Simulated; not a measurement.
Input and command of a calculation (plane waves; scalar-relativistic PAW potentials unless the input names others):

```yaml
crystal:
  lattice:
    - [4.4166985084, 0.0, 0.0]
    - [-2.2083492542, 3.8249731091, 0.0]
    - [0.0, 0.0, 10.9342032501]
  atoms:
    - { symbol: Bi, position: [0.0, 0.0, 0.0] }
    - { symbol: Te, position: [0.0, 1.0, 0.5] }
    - { symbol: Cd, position: [0.3333333333, 0.6666666667, 0.3471502202] }
    - { symbol: Te, position: [0.6666666667, 0.3333333333, 0.1757204445] }
    - { symbol: Cd, position: [0.6666666667, 0.3333333333, 0.6528497798] }
    - { symbol: Te, position: [0.3333333333, 0.6666666667, 0.8242795555] }
basis:
  ecutwfc: 420
kpoints:
  mp_grid: { grid: [12, 12, 4] }
hamiltonian:
  xc: pbe
scf:
  occupations: { method: gaussian, width: 1.0 }
  max_iter: 100
output:
  forces: true
  eigenvalues: true
  stress: true
```

```bash
dft run input.yaml --threads 2 --pin off --max-ram 5120MiB --backend cpu --events-out ev --progress --plain --runs-dir out
```

Abridged log:
```
band count auto-derived: 69 (N_el = 103.0; filled up to band 52; 62 by the electrons, moments and atoms)
Pseudopotentials: kind: paw
Pseudopotential: Bi, paw, valence charge 15, recommended cutoff 420 eV (normal)
Pseudopotential: Te, paw, valence charge 16, recommended cutoff 420 eV (normal)
Pseudopotential: Cd, paw, valence charge 20, recommended cutoff 420 eV (normal)
Functional definition: PBE
Crystal: 6 atoms, lattice volume = 184.720 Å³
Basis set: ecut = 420 eV, 3643 PW (Γ), exchange–correlation on 60×60×150 points (8 copies of the dense FFT grid, shifted against one another)
Bands: 69, of which v1, the nominal top of the filled ones, is band 52 counted from 1 (51 counted from 0)
Symmetry: 12 space group operations
Space group: P-3m1 (ITA 164), of the structure as read, at distance tolerance 5.7e-5 Å
k-points: 69 of 576
Initial density: superposition of atomic densities (neutral atoms: chi_scale 0, normalization atom), corrected by the library's trained network
Initial wavefunctions: pseudopotential atomic-orbital guess
Functional: x = pbe(κ = 0.804, μ = 0.21951497), c = pbe(β = 0.06672455)
SCF iter   1: F=—  HF=-49847.304613 eV  |F-HF|=—  |Δ(HF+E_count)|=         —  Δρ=3.04e-3  dr2=5.16e-2  ethr=1.77e-3  ⟨swp⟩=10.1  Hψ=21137  notcnv=0
SCF iter   2: F=—  HF=-49847.294144 eV  |F-HF|=—  |Δ(HF+E_count)|=   1.05e-2  Δρ=6.17e-4  dr2=1.16e-3  ethr=5.01e-5  ⟨swp⟩=2.0  Hψ=7146  notcnv=0
SCF iter   3: F=—  HF=-49847.293926 eV  |F-HF|=—  |Δ(HF+E_count)|=   2.19e-4  Δρ=3.10e-4  dr2=2.68e-4  ethr=1.12e-6  ⟨swp⟩=2.2  Hψ=7760  notcnv=0
SCF iter   4: F=—  HF=-49847.293839 eV  |F-HF|=—  |Δ(HF+E_count)|=   8.70e-5  Δρ=7.14e-5  dr2=1.65e-5  ethr=2.61e-7  ⟨swp⟩=2.2  Hψ=7246  notcnv=0
SCF iter   5: F=—  HF=-49847.293904 eV  |F-HF|=—  |Δ(HF+E_count)|=   6.49e-5  Δρ=2.55e-5  dr2=1.03e-6  ethr=1.60e-8  ⟨swp⟩=2.4  Hψ=8171  notcnv=0
SCF iter   6: F=-49847.293903 eV  HF=-49847.293903 eV  |F-HF|=8.90e-9  |Δ(HF+E_count)|=   3.12e-7  Δρ=4.48e-6  dr2=3.22e-8  ethr=9.71e-11  ⟨swp⟩=12.1  Hψ=25884  notcnv=0
SCF 1 converged in 6 iterations: F = -49847.293903 eV  dr2 = 3.22e-8
SCF converged after 6 iterations
Free energy (F): -49847.293903 eV
Harris-Foulkes:  -49847.293903 eV  (|F-HF|=8.90e-9)
Internal energy: -49846.229703 eV  (E = F + TS)
E sigma→0 (E₀):  -49846.761803 eV
Entropy (-TS):   -1.064200 eV (-177.367 meV/atom)
Fermi energy:    10.016231 eV
--- Forces (eV/Å), atoms counted from 1 ---
  atom   1  Bi     0.00000000     0.00000000     0.00000000
  atom   2  Te     0.00000000     0.00000000     0.00000000
  atom   3  Cd     0.00000000     0.00000000    -0.08799274
  atom   4  Te     0.00000000     0.00000000     0.07265409
  atom   5  Cd     0.00000000     0.00000000     0.08799274
  atom   6  Te     0.00000000     0.00000000    -0.07265409
--- Stress (GPa, compression-positive) ---
        0.599615       0.000000       0.000000
        0.000000       0.599615       0.000000
        0.000000       0.000000       0.312561
  P = ⅓ Tr σ = 0.5039 GPa (5.039 kbar)
```

**Question.** What is wrong with this input?

**Answer.** The fault is a smearing of electronvolts (scf.occupations: {"method": "gaussian", "width": 0.1} → {"method": "gaussian", "width": 1.0}, the first being the value of the sound run). Setting it back cures it. The run converged all the same, with an energy at zero smearing 4.84 meV/atom above the reference's, pressure 0.50 GPa, largest force 0.088 eV/Å, no gap on the mesh, so convergence alone doesn't show that an input is right. A reference run on usual settings, whose relaxation ended at this geometry, converged, and the end of its own relaxation has pressure 0.03 GPa, largest force 0.003 eV/Å, no gap on the mesh.

Time: 19 s on 2 threads of Intel(R) Xeon(R) Platinum 8259CL CPU @ 2.50GHz (Skylake/Cascade Lake) (shared host), peak memory 0.94 GiB.